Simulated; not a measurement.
Data:

YCo2Ge2:
Space group I4/mmm (No. 139); a = b = 3.9221 Å, c = 10.0827 Å, α = β = γ = 90.00°

| atom | site | symmetry | x | y | z |
|---|---|---|---|---|---|
| Y | 2a | 4/mmm | 0.0000 | 0.0000 | 0.0000 |
| Co | 4d | -4m2 | 0.0000 | 0.5000 | 0.2500 |
| Ge | 4e | 4mm | 0.0000 | 0.0000 | 0.3716 |
(The calculation used a cell of 5 atoms; values per cell refer to that cell.)

This is the r²SCAN-relaxed structure.

Question: All from the unnamed program at the r²SCAN level (PAW), unless another level is named. Estimate the electronic character.

Answer: metallic (no gap).

Question: And the density of states at the Fermi level?

Answer: 0.46 states/eV per atom (mean over ±0.08 eV).

Question: Give the formation energy from the elements (no fitted shifts).

Answer: -0.55 eV/atom.

The first step of the workflow began from a Materials Project structure, measured or hypothetical; the Crystallography Open Database copy checked does not list it. Whether it is the stable phase at ambient conditions was not checked. The cell was relaxed with r²SCAN under the symmetry of its start; whether a distortion lowers the energy is not shown. The run is not spin-polarised. The references are the lowest solids computed at this level, not always the standard phases. Spin–orbit coupling is left out wherever it is not named.

Potentials: the earlier of the program's two PAW sets.
